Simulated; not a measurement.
### Question
MgTe in space group P6_3mc (No. 186; Pearson symbol hP12) is relaxed with DFT-HSE06 with PAW potentials. What lattice parameters of the conventional cell result?

### Answer
a = 4.575 Å, c = 22.359 Å.

### Question
Give the free coordinates with the occupied sites.

### Answer
In one choice of origin and axes:

| atom | site | symmetry | x | y | z |
|---|---|---|---|---|---|
| Mg | 2a | 3m. | 0.0000 | 0.0000 | 0.4997 |
| Mg | 2b | 3m. | 0.3333 | 0.6667 | 0.3334 |
| Mg | 2b | 3m. | 0.6667 | 0.3333 | 0.1666 |
| Te | 2a | 3m. | 0.0000 | 0.0000 | 0.3745 |
| Te | 2b | 3m. | 0.3333 | 0.6667 | 0.2081 |
| Te | 2b | 3m. | 0.6667 | 0.3333 | 0.0414 |

### Question
Is it a metal or does it have a gap at this level?

### Answer
A gap of 3.28 eV, direct.

The cell is a constructed one: a structure type filled with these elements; the Crystallography Open Database files this formula in space group No. 186, but the cells were not matched. Whether it is the stable phase at ambient conditions was not checked. The HSE06 relaxation kept the symmetry of its start; whether a distortion lowers the energy is not shown. The hybrid was solved on a coarse mesh, the path and, where they were found, the r²SCAN edge points; its band edges are the extreme levels among these. Scalar-relativistic: spin–orbit coupling is off unless named, which matters more the heavier the elements.

Potentials: the later of the program's two PAW sets.
